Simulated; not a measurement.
Molecular dynamics on a 1×1×1 supercell (4 atoms) of LiLaO₂ (ordering on rocksalt), relaxed with r2SCAN. Forces come from PBEsol: constant energy and volume (NVE), velocities drawn at 300 K, steps of 1 fs. Classical nuclei, no spin polarisation; a few dozen steps show the first response, not equilibrium. The structure comes from a prototype and may be hypothetical.

```yaml
crystal:
  lattice:
    - [1.8155160982, 1.048188708, 5.0388302373]
    - [-1.8155160982, 1.048188708, 5.0388302373]
    - [0.0, -2.096377416, 5.0388302373]
  atoms:
    - { symbol: Li, position: [1.0, 0.0, 0.0] }
    - { symbol: La, position: [0.5, 0.5, 0.5] }
    - { symbol: O, position: [0.2476386855, 0.2476386855, 0.2476386855] }
    - { symbol: O, position: [0.7523613145, 0.7523613145, 0.7523613145] }
kpoints:
  mp_grid: { grid: [4, 4, 4] }
hamiltonian:
  xc: pbesol
scf:
  occupations: { method: fermi_dirac, width: 0.026 }
md:
  ensemble: nve
  temperature: 300
  timestep: 1.0
  n_steps: 30
  initial_velocities: maxwell_boltzmann
  seed: 5419
```

Command: `dft run input.yaml --threads 4 --pin off --max-ram 3686MiB --backend cpu --events-out ev --progress --plain --runs-dir out`. Wall time 34 s on 4 threads of Arm Neoverse N1, on a shared host, load about 0.9 per core; peak host memory 0.41 GiB.

| step | t (fs) | T (K) | free energy F from step 0 (meV/atom) | kinetic energy (meV/atom) | largest force (eV/Å) |
| --- | --- | --- | --- | --- | --- |
| 0 | 0 | 300 | 0.0 | 29.1 | 0.22 |
| 1 | 1 | 298 | 0.2 | 28.9 | 0.24 |
| 2 | 2 | 295 | 0.4 | 28.6 | 0.26 |
| 3 | 3 | 291 | 0.8 | 28.3 | 0.28 |
| 4 | 4 | 287 | 1.3 | 27.8 | 0.30 |
| 5 | 5 | 281 | 1.9 | 27.2 | 0.32 |
| 6 | 6 | 274 | 2.5 | 26.6 | 0.33 |
| 7 | 7 | 266 | 3.3 | 25.8 | 0.37 |
| 8 | 8 | 258 | 4.0 | 25.0 | 0.42 |
| 9 | 9 | 250 | 4.9 | 24.2 | 0.47 |
| 10 | 10 | 241 | 5.8 | 23.3 | 0.51 |
| 11 | 11 | 231 | 6.7 | 22.4 | 0.56 |
| 12 | 12 | 222 | 7.6 | 21.5 | 0.60 |
| 13 | 13 | 213 | 8.5 | 20.6 | 0.64 |
| 14 | 14 | 204 | 9.4 | 19.7 | 0.67 |
| 15 | 15 | 195 | 10.2 | 18.9 | 0.71 |
| 16 | 16 | 186 | 11.0 | 18.1 | 0.74 |
| 17 | 17 | 178 | 11.8 | 17.3 | 0.76 |
| 18 | 18 | 171 | 12.5 | 16.6 | 0.79 |
| 19 | 19 | 165 | 13.1 | 16.0 | 0.81 |
| 20 | 20 | 159 | 13.7 | 15.4 | 0.82 |
| 21 | 21 | 154 | 14.2 | 14.9 | 0.84 |
| 22 | 22 | 150 | 14.5 | 14.6 | 0.85 |
| 23 | 23 | 148 | 14.8 | 14.3 | 0.85 |
| 24 | 24 | 146 | 15.0 | 14.1 | 0.85 |
| 25 | 25 | 145 | 15.0 | 14.1 | 0.85 |
| 26 | 26 | 146 | 15.0 | 14.1 | 0.85 |
| 27 | 27 | 147 | 14.8 | 14.3 | 0.84 |
| 28 | 28 | 150 | 14.6 | 14.5 | 0.82 |
| 29 | 29 | 153 | 14.3 | 14.8 | 0.81 |
| 30 | 30 | 157 | 13.8 | 15.3 | 0.79 |

The temperature starts at 300 K, is lowest at step 25 (145 K, 25 fs) and ends at 157 K. The atoms start on their lattice sites with kinetic energy alone, so much of it first passes into potential energy. The conserved energy stays within 0.01 meV an atom. 

Positions (Å) and forces (eV/Å) at step 30:
```
Li   1.983   0.792   5.118     0.066   0.017  -0.309
La   0.006   0.022   7.552    -0.175  -0.434   0.632
O    0.018  -0.024   3.729    -0.351   0.138  -0.065
O   -0.142  -0.059  11.405     0.461   0.278  -0.259
```
